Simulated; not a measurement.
**Question.** Each is relaxed and computed with an electronic-structure code at the HSE06 level (PAW). Which is the only one with a gap?
A. Hf3Si, Fm-3m (Si on 4a, Hf on 4b, Hf on 8c)
B. HfSi, rock salt
C. Hf3Ge, Fm-3m (Ge on 4a, Hf on 4b, Hf on 8c)
D. BaHfO3, cubic perovskite

**Answer.** D, BaHfO3, cubic perovskite. BaHfO3: gap 5.18 eV (indirect); Hf3Si: metal; Hf3Ge: metal; HfSi: metal. Constructed cells (a structure type filled with these elements, in neither database checked): Hf3Si, Fm-3m (Si on 4a, Hf on 4b, Hf on 8c); Hf3Ge, Fm-3m (Ge on 4a, Hf on 4b, Hf on 8c); HfSi, rock salt. All cells were relaxed under the symmetry of their starts (and spin orders); stability against distortions was not tested throughout. Rows with no word on spin ran without spin polarisation. Spin–orbit coupling is left out wherever it is not named.

Potentials: the later of the program's two PAW sets.
